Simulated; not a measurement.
The slice is one period of a {100} plane through atoms; its size isn't given.

Calculation: r2SCAN (plane waves to 500 eV, PAW, scalar-relativistic). These are valence fields of a PAW run, semicore shells included where kept as valence: close to a nucleus they are smooth pseudo fields.

```
|**%%@@@@@@@@%%####**************####%%@@@@@@@@%%|
|@@@@@@@@@@@@%%####**************####%%@@@@@@@@@@|
|@@@@@@@@@@%%%%##******++++++******##%%%%@@@@@@@@|
|@@@@@@@@%%%%####****++++++++++****####%%%%@@@@@@|
|@@@@@@%%%%####****++++++++++++++****####%%%%@@@@|
|%%%%%%%%####****++++++++++++++++++****####%%%%%%|
|%%########****++++++==========++++++****########|
|######******++++++==============++++++******####|
|**********++++++==================++++++********|
|********++++++========------========++++++******|
|******++++++++======----------======++++++++****|
|******++++++++======----------======++++++++****|
|******++++++++======----------======++++++++****|
|********++++++========------========++++++******|
|**********++++++==================++++++********|
|######******++++++==============++++++******####|
|%%########****++++++==========++++++****########|
|%%%%%%%%####****++++++++++++++++++****####%%%%%%|
|@@@@@@%%%%####****++++++++++++++****####%%%%@@@@|
|@@@@@@@@%%%%####****++++++++++****####%%%%@@@@@@|
|@@@@@@@@@@%%%%##******++++++******##%%%%@@@@@@@@|
|@@@@@@@@@@@@%%####**************####%%@@@@@@@@@@|
|**%%@@@@@@@@%%####**************####%%@@@@@@@@%%|
|  **@@@@@@@@%%%%##**************##%%%%@@@@@@@@**|
```
Scale: ten equal steps from -3.00 (start of ' ') to 0.25 (end of '@'), in the order ' .:-=+*#%@'. Values: log₁₀ of the valence density in e/Å³. The map has 24 points along u (two characters each, u = 0 at the left) and 24 along v (v = 0 in the bottom row). The scale is logarithmic, as a density can span decades between atoms and voids; values under 0.001 e/Å³ are set to 0.001.

```
|xxxxxxxx9999997755221100000011225577999999xxxxxx|
|xxxxxx99999999774422110000001122447799999999xxxx|
|xxxx999999998866442211000000112244668899999999xx|
|999999999999886633110000000000113366889999999999|
|999999999988664422110000000000112244668899999999|
|999999888866553311000000000000001133556688889999|
|887777666644332211000000000000001122334466667777|
|555544443322111100000000000000000011112233444455|
|222222221111000000000000000000000000001111222222|
|111111110000000000000000000000000000000000111111|
|000000000000000000000000000000000000000000000000|
|000000000000000000000000000000000000000000000000|
|000000000000000000000000000000000000000000000000|
|111111110000000000000000000000000000000000111111|
|222222221111000000000000000000000000001111222222|
|555544443322111100000000000000000011112233444455|
|887777666644332211000000000000001122334466667777|
|999999888866553311000000000000001133556688889999|
|999999999988664422110000000000112244668899999999|
|999999999999886633110000000000113366889999999999|
|xxxx999999998866442211000000112244668899999999xx|
|xxxxxx99999999774422110000001122447799999999xxxx|
|xxxxxxxx9999997755221100000011225577999999xxxxxx|
|xxxxxxxx9999998855221100000011225588999999xxxxxx|
```
Scale: ten equal steps from 0.01 (start of '0') to 0.86 (end of '9'), in the order '0123456789'. Values: electron localisation function (ELF). The map has 24 points along u (two characters each, u = 0 at the left) and 24 along v (v = 0 in the bottom row). Points within 0.5 Å of a nucleus are blanked (x), as the pseudised field means little there.

Question: Which relaxed crystal do these maps come from?
A) InAs (zinc blende)
B) CuCl (zinc blende)
C) GaAs (zinc blende)

Answer: B, CuCl (zinc blende). Atoms on the slice: Cl at (0.00, 0.00)

All were relaxed with their symmetry unable to fall. CuCl is run without spin polarisation.
